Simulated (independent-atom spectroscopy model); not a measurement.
## Angle-resolved photoemission from 0.88 nm Pt on Si

Calculated: angle-resolved photoelectron peak ratio of a uniform film on a substrate, with effective attenuation lengths from TPP-2M inelastic mean free paths (nominal band gaps) corrected for elastic scattering by the single-scattering albedo, Dirac-Hartree-Slater cross sections, magic-angle geometry in the dipole approximation. Angles are from the surface normal. Film Pt (19.89 g/cm³) on Si (2.33 g/cm³), photon energy 1486.7 eV, peaks Pt 4d5/2 (film) and Si 2s (substrate).

Attenuation lengths: 1.05 nm for the film peak in the film, 1.16 nm for the substrate peak in the film and 2.75 nm in the substrate.

The ratio is R = R∞·[1 − exp(−d/(L_f cos θ))]/exp(−d/(L_s cos θ)), with L_f and L_s the first two lengths and R∞ = 5.561 the ratio of the bulk signals, which holds the third.

| emission angle (°) | film/substrate ratio |
| --- | --- |
| 0 | 6.75 |
| 10 | 6.89 |
| 20 | 7.36 |
| 30 | 8.29 |
| 40 | 9.97 |
| 45 | 11.3 |
| 50 | 13.2 |
| 55 | 16.0 |
